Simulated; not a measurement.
Na2Se (anti-fluorite)

```yaml
crystal:
  lattice:
    - [0.00000, 3.32212, 3.32212]
    - [3.32212, 0.00000, 3.32212]
    - [3.32212, 3.32212, 0.00000]
  atoms:
    - { symbol: Na, position: [0.25000, 0.25000, 0.25000] }
    - { symbol: Na, position: [0.75000, 0.75000, 0.75000] }
    - { symbol: Se, position: [0.00000, 0.00000, 0.00000] }
```

The slice is a {110} plane (indices of the conventional cell) through the point (0.250, 0.250, 0.250) (fractional), spanned by u = [100] and v = [1 -1 -1] in vectors of this cell: u (4.70 Å) and v (6.64 Å, at 90° to u). It covers one period; positions are fractions (u, v).

These are LDA (plane waves to 420 eV, PAW, scalar-relativistic) values and carry that method's errors. k mesh 9×9×9. These are valence fields of a PAW run, semicore shells included where kept as valence: close to a nucleus they are smooth pseudo fields. Na2Se was relaxed with its symmetry unable to fall.

Question: What is the valence density on the shortest Na–Se line in this plane (2.88 Å), at its minimum between the atoms?

Answer: 0.11 e/Å³.

Question: What is the ELF at the density minimum of the shortest Na–Se line in this plane (2.88 Å)?

Answer: 0.05.

Question: Predict the map of the valence electron density on the slice.

Answer: 
```
|%%#+-:::::::::::-+#%|
|##*=-:::::::::::-=*#|
|++=-::.........::-=+|
|---::...........::--|
|:::::...........::::|
|:::::....   ....::::|
|::::.....   .....:::|
|:::::....   ....::::|
|:::::...........::::|
|---::...........::--|
|++=-::.........::-=+|
|##*=-:::::::::::-=*#|
|%%#+-:::::::::::-+#%|
|@%#+=-----------=+#%|
|%%#+=----===----=+#%|
|##*=--========---=*#|
|++=--===+++++===--=+|
|-----==++***++==----|
|::--==++*#%#*++==--:|
|::--==+*#%@%#*+==--:|
|::--==+*%@@@%*+==--:|
|::--==+*#%@%#*+==--:|
|::--==++*#%#*++==--:|
|-----==++***++==----|
|++=--===+++++===--=+|
|##*=---========--=*#|
|%%#+=----===----=+#%|
|@%#+=-----------=+#%|
```
Scale: ten equal steps from -2.52 (start of ' ') to 1.66 (end of '@'), in the order ' .:-=+*#%@'. Values: log₁₀ of the valence density in e/Å³. The map has 20 points along u (one character each, u = 0 at the left) and 28 along v (v = 0 in the bottom row). The scale is logarithmic, as a density can span decades between atoms and voids.
